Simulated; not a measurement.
Mo$_{2}$CCl$_{2}$:
```xyz
5
Lattice="3.3493 0.0000 0.0000 -1.6746 2.9005 0.0000 0.0000 0.0000 37.0000" Properties=species:S:1:pos:R:3 pbc="T T F"
Cl     0.0000     1.9337    15.8206
Mo     1.6746     0.9668    17.5759
C      0.0000     0.0000    18.5000
Mo     0.0000     1.9337    19.4241
Cl     1.6746     0.9668    21.1794
```
The layer is periodic in x and y and isolated along z.

Relaxed with r²SCAN+D4. Special points in fractions of this cell's reciprocal vectors: Γ (0.000, 0.000, 0.000); M (0.500, 0.000, 0.000); K (0.333, 0.333, 0.000).

**Question.** List the band energies nearest the valence-band maximum at these points for plane-wave PAW r²SCAN+D4 with spin–orbit coupling.

**Answer.** In eV from the valence-band maximum; about four levels below and three above (degenerate sets whole), none deeper than 8.9 eV; points with the same levels are listed once.

```tsv
k	below	above
Γ	-3.15 -3.15 -3.15 -3.15 0.00 0.00	0.76 0.76 0.80 0.80
M	-0.89 -0.89 -0.01 -0.01	0.47 0.47 0.67 0.67
K	-1.70 -1.70 -1.64 -1.64	0.99 0.99 1.09 1.09
```

Space group P-3m1 (M2XT2 MXene (fcc sites)-type). The layer was typed in or built on a layer type; whether it exists free-standing was not checked. The r²SCAN+D4 relaxation kept the symmetry of its start; its stability against distortions is not shown here. The run is not spin-polarised.

Potentials: the later of the program's two PAW sets.
